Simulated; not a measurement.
SrCd₂P₂ in space group P-3m1 (No. 164; Sr on 1a, Cd on 2d, P on 2d) at seven volumes, plane-wave PAW PBEsol, shape and atoms relaxed at each. One row is withheld.

```tsv
V (Å³/atom)	P (GPa)	gap on the k-mesh (eV)
21.027	?	?
21.721	4.25	0.99
22.414	1.96	0.89
23.107	0.00	0.78
23.800	-1.67	0.68
24.494	-3.08	0.58
25.187	-4.29	0.49
```

Fit the shown pressures and predict the withheld one.

Third-order Birch–Murnaghan: P = (3/2)B₀(x^(7/2) − x^(5/2))[1 + (3/4)(B′ − 4)(x − 1)] with x = (V₀/V)^(2/3). Least squares on the six rows gives V₀ = 23.107 Å³/atom, B₀ = 60.05 GPa, B′ = 4.37. At V = 21.027, x = 1.0649 and P = 6.96 GPa. The run itself gave 6.96 GPa.

Do the same for the gap.

A parabola in y = ln(V/V₀) gives E_g = 0.78 + (-3.4)y + (0)y² eV; at y = -0.0943 that is 1.10 eV. The run gave 1.08 eV.

The workflow started from a Materials Project entry (that database holds measured and hypothetical structures alike); the Crystallography Open Database copy checked does not list it. Whether it is the stable phase at ambient conditions was not checked. The PBEsol relaxation kept the symmetry of its start; its stability against distortions is not shown here. Spin–orbit coupling is left out wherever it is not named.

Potentials: the later of the program's two PAW sets.
